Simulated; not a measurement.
Y2NO2:
```yaml
crystal:
  lattice:
    - [3.47892, 0.00000, 0.00000]
    - [-1.73946, 3.01283, 0.00000]
    - [0.00000, 0.00000, 36.00000]
  atoms:
    - { symbol: O, position: [0.00000, 0.00000, 0.43270] }
    - { symbol: Y, position: [0.66667, 0.33333, 0.45656] }
    - { symbol: N, position: [0.00000, 0.00000, 0.50000] }
    - { symbol: Y, position: [0.33333, 0.66667, 0.54344] }
    - { symbol: O, position: [0.00000, 0.00000, 0.56730] }
```
The run is spin-polarised; directions of the spins, atom by atom: 0 0 ↑ 0 0.
The layer is periodic in x and y and isolated along z.

Relaxed with r²SCAN+D4.

Question: All from plane-wave PAW r²SCAN+D4, unless another level is named. Give the electron affinity (Kohn–Sham).

Answer: 4.74 eV.

Question: Next, the electron effective mass, in the valley at Γ?

Answer: 1.7 mₑ.

Question: Give the ionisation potential (Kohn–Sham).

Answer: 6.55 eV.

Space group P-3m1 (M2XT2 MXene (hcp sites)-type). The layer was typed in or built on a layer type; whether it exists free-standing was not checked. Symmetry was held in the r²SCAN+D4 relaxation; its stability against distortions is not shown here. Magnetic state: ferromagnetic, chosen from 2 collinear starts compared on coarse meshes (ties went to the first, and starts can fall back to one state), not a proven ground state. Other orbital occupations within this spin state were not tried. No Hubbard U is applied. Scalar-relativistic: spin–orbit coupling is off unless named, which matters more the heavier the elements.

Potentials: the later of the program's two PAW sets.

Edges and masses are those of Kohn–Sham bands, whose gap is no quasiparticle gap.
